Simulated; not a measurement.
# antiNiAs-structured AcAs

Method: PBEsol, scalar-relativistic; no spin polarisation; PAW, 600 eV, Γ-centred 8×8×4 mesh, 0.05 eV Gaussian smearing; PAW files: the program's generated set soft_2.

```cif
data_structure
_symmetry_space_group_name_H-M 'P6_3/mmc'
_symmetry_Int_Tables_number 194
_cell_length_a 4.3711
_cell_length_b 4.3711
_cell_length_c 7.6454
_cell_angle_alpha 90.000
_cell_angle_beta 90.000
_cell_angle_gamma 120.000
_cell_volume 126.51
loop_
_atom_site_label
_atom_site_type_symbol
_atom_site_symmetry_multiplicity
_atom_site_Wyckoff_symbol
_atom_site_fract_x
_atom_site_fract_y
_atom_site_fract_z
_atom_site_occupancy
Ac1 Ac 2 c 0.33333 0.66667 0.25000 1
As1 As 2 a 0.00000 0.00000 0.00000 1
```

The start was a prototype's sites filled with these elements, not a measured cell.

Question: Which orbitals carry the states at the Fermi level, and how many states are there?

Answer: Within 0.1 eV of it: As 4p 46 %, Ac 6d 38 %, Ac 5f 12 % (shares among the projected shells). The density of states at the Fermi level is about 0.42 states/eV per cell, averaged over 0.3 eV.

Density of states (tetrahedra, averaged over 0.3 eV; states/eV per cell of 4 atoms; energy in eV from the Fermi level; projections on Löwdin-orthogonalised atomic orbitals, summed over sites):

```
    E  total  As 4p  Ac 6d  Ac 5f  Ac 7s  Ac 6p
-4.00   0.03   0.02   0.01   0.00   0.01   0.00
-3.70   0.28   0.14   0.07   0.01   0.05   0.00
-3.40   1.31   0.65   0.35   0.05   0.20   0.02
-3.10   2.49   1.26   0.66   0.11   0.34   0.04
-2.80   2.50   1.29   0.65   0.12   0.31   0.04
-2.50   3.81   2.07   0.88   0.19   0.45   0.10
-2.20   2.75   1.55   0.75   0.09   0.19   0.11
-1.90   6.21   3.53   2.19   0.15   0.08   0.23
-1.60   5.09   2.97   1.67   0.22   0.08   0.13
-1.30   5.15   3.09   1.53   0.33   0.05   0.11
-1.00   6.03   3.98   1.27   0.45   0.04   0.22
-0.70   2.66   1.65   0.64   0.23   0.02   0.08
-0.40   1.22   0.74   0.31   0.13   0.01   0.02
-0.10   0.52   0.31   0.12   0.07   0.00   0.01
 0.20   0.96   0.15   0.68   0.07   0.02   0.01
 0.50   1.77   0.23   1.28   0.16   0.04   0.02
 0.80   1.86   0.22   1.31   0.21   0.04   0.02
 1.10   1.81   0.20   1.22   0.26   0.05   0.02
 1.40   1.84   0.19   1.20   0.30   0.07   0.02
 1.70   2.47   0.23   1.57   0.42   0.13   0.02
 2.00   2.42   0.18   1.52   0.45   0.13   0.01
 2.30   1.98   0.13   1.17   0.40   0.14   0.01
 2.60   2.93   0.20   1.65   0.68   0.20   0.01
 2.90   4.45   0.30   2.44   1.18   0.23   0.01
```

Formal charges Ac³⁺, As³⁻ balance and leave closed shells on every ion, yet the run finds no gap: the anions' valence bands overlap the cations' empty bands by 0.3 eV on the mesh. Semilocal functionals make gaps too small, by up to about 1 eV in such compounds, so the real crystal may have a narrow gap or be a semimetal.

These numbers lack spin–orbit coupling.

The PBEsol single point behind this (4 atoms in its input) took 28 s of wall time on 4 threads (processor not recorded). The program was a development build.
